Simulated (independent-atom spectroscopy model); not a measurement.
# X-ray reflectivity of Ag / Co / ZnO / Hf / SiO₂

Simulated: specular X-ray reflectivity by Parratt recursion with Névot-Croce roughness and Henke factors; no beam divergence or background; θ is the grazing angle of incidence, not 2θ. Photon energy 8047.8 eV; layers from the top.

```tsv
layer	density (g/cm³)	thickness (nm)	roughness of its top (nm)
Ag	9.44	3.5	0.24
Co	8.06	3.68	0.67
ZnO	4.92	9.26	0.61
Hf	11.76	19.1	0.24
SiO₂	2.2	substrate	0.5
```

| θ (°) | log₁₀ R |
| --- | --- |
| 0.08 | -0.02 |
| 0.11 | -0.02 |
| 0.14 | -0.03 |
| 0.17 | -0.04 |
| 0.2 | -0.05 |
| 0.23 | -0.06 |
| 0.26 | -0.08 |
| 0.29 | -0.10 |
| 0.32 | -0.15 |
| 0.35 | -0.32 |
| 0.38 | -0.80 |
| 0.41 | -0.20 |
| 0.44 | -0.33 |
| 0.47 | -0.78 |
| 0.5 | -0.88 |
| 0.53 | -1.64 |
| 0.56 | -1.31 |
| 0.59 | -1.08 |
| 0.62 | -1.41 |
| 0.65 | -1.51 |
| 0.68 | -1.38 |
| 0.71 | -1.73 |
| 0.74 | -3.57 |
| 0.77 | -2.26 |
| 0.8 | -2.14 |
| 0.83 | -2.49 |
| 0.86 | -2.08 |
| 0.89 | -1.85 |
| 0.92 | -2.03 |
| 0.95 | -2.75 |
| 0.98 | -2.91 |
| 1.01 | -2.55 |
| 1.04 | -2.86 |
| 1.07 | -3.07 |
| 1.1 | -2.47 |
| 1.13 | -2.33 |
| 1.16 | -2.58 |
| 1.19 | -3.27 |
| 1.22 | -3.42 |
| 1.25 | -3.30 |
| 1.28 | -4.22 |
| 1.31 | -3.60 |
| 1.34 | -2.95 |
| 1.37 | -2.89 |
| 1.4 | -3.22 |
| 1.43 | -3.65 |
| 1.46 | -3.40 |
| 1.49 | -3.45 |
| 1.52 | -4.29 |
| 1.55 | -3.81 |
| 1.58 | -3.21 |
| 1.61 | -3.13 |
| 1.64 | -3.35 |
| 1.67 | -3.55 |
| 1.7 | -3.43 |
| 1.73 | -3.48 |
| 1.76 | -4.00 |
| 1.79 | -5.09 |
| 1.82 | -3.86 |
| 1.85 | -3.66 |

The reflectivity stays below one half from 0.44° on. Away from its ends the grid shows 13 minima deeper than 0.02 in log₁₀ R, and log₁₀ R is -3.7 at 1.85°.
